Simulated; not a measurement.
Here is the system:

BeS:
```
CELL_PARAMETERS angstrom
      0.00000     2.31713     2.31713
      2.31713     0.00000     2.31713
      2.31713     2.31713     0.00000
ATOMIC_POSITIONS crystal
  S  0.00000 0.00000 0.00000
  Be 0.50000 0.50000 0.50000
```

This is the r²SCAN-relaxed structure.

All from r²SCAN in a plane-wave PAW code, unless another level is named. Predict the Bader charges.

S -1.69, Be +1.69 e.

Give the electronic dielectric constant ε∞ (DFPT).

8.05.

Space group Fm-3m (rock salt). A made-up cell: these elements were put on the sites of a structure type; neither database checked (COD, Materials Project) lists it. COD files the formula under space group No. 216, so this cell is another polymorph or a model. Whether it is the stable phase at ambient conditions was not checked. The r²SCAN relaxation kept the symmetry of its start. At this level the phase is dynamically unstable (imaginary phonons).

Potentials: the later of the program's two PAW sets.
